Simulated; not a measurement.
A starting guess for MoPd:

```yaml
crystal:
  lattice:
    - [2.74879, 0.00000, 0.00000]
    - [0.00000, 2.74879, 0.00000]
    - [0.00000, 0.00000, 3.80963]
  atoms:
    - { symbol: Pd, position: [0.00000, 0.00000, 0.00000] }
    - { symbol: Mo, position: [0.50000, 0.50000, 0.50000] }
```

### Question
What pressure does PBE in a plane-wave PAW code find here?

### Answer
16.5 GPa.

### Question
Cell and atoms are relaxed under the start's symmetry. What changes?

### Answer
The volume grows by 6.1 % and the energy changes by -91 meV/atom; space group P4/mmm. Structure at the end of this first relaxation, on a 12 × 12 × 9 k-mesh:
```yaml
crystal:
  lattice:
    - [2.72015, 0.00000, 0.00000]
    - [0.00000, 2.72015, 0.00000]
    - [0.00000, 0.00000, 4.12926]
  atoms:
    - { symbol: Pd, position: [0.00000, 0.00000, 0.00000] }
    - { symbol: Mo, position: [0.50000, 0.50000, 0.50000] }
```

The start of the workflow was typed in or built on a structure type; neither database checked (COD, Materials Project) lists it. Its standing as an ambient phase is unchecked. The PBE relaxation kept the symmetry of its start; its stability against distortions is not shown here. The run is not spin-polarised.

Potentials: the earlier of the program's two PAW sets.
